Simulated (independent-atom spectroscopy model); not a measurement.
Calculated thin-foil intensities (RBEB ionisation, xraylib yields and rates) for an ideal detector. Only a fixed set of main lines is modelled (Kα, Kβ; from Sc Lℓ, Lη, Lα, Lβ1-4,6,15, Lγ1-3; from Gd Mα and Mβ, which are rough), and Siegbahn partners within 80 eV are merged at their weighted mean. Lines under 0.5 % are left out. Conditions: 80 keV beam, spectrum up to 40 keV.

Task: Which composition gives this spectrum?

```
energy (keV)  relative intensity
       0.183                40.3
       1.686                 2.5
       1.762                0.93
       1.909               100.0
       1.922                64.0
       1.977                30.4
       1.996                27.2
       2.068                 4.0
       2.347                0.55
       7.822                 2.4
       8.904                50.3
       9.336                0.53
      10.176                 2.9
      10.217                0.58
      10.354                19.8
      10.511                 3.5
      10.596                 9.1
      12.096                 3.8
      12.466                 1.6
      14.933                25.7
      16.734                 4.1
      17.013                0.57
```

In this model the signal per atom, relative to the largest, is 0.201 for the peak at 0.183, 0.640 for the peak at 1.922, 1.00 for the peak at 1.909.

A. Y₃B₆Os₈
B. YB₄Os
C. YB₂Os
D. Y₂B₂Os

Result: C. Assignments: 0.183 B Kα1,2, 1.686 Y Lℓ, 1.762 Y Lη, 1.909 Os Mα1,2, 1.922 Y Lα1,2, 1.977 Os Mβ, 1.996 Y Lβ1, 2.068 Y Lβ3,4, 2.347 Y Lγ2,3, 7.822 Os Lℓ, 8.904 Os Lα1,2, 9.336 Os Lη, 10.176 Os Lβ4, 10.217 Os Lβ6, 10.354 Os Lβ1, 10.511 Os Lβ3, 10.596 Os Lβ2,15, 12.096 Os Lγ1, 12.466 Os Lγ2,3, 14.933 Y Kα1,2, 16.734 Y Kβ1,3, 17.013 Y Kβ2. Intensity over signal per atom gives B 40.3/0.201 ≈ 200, Y 64.0/0.640 ≈ 100, Os 100.0/1.00 ≈ 100, in the ratio 2 : 1 : 1.
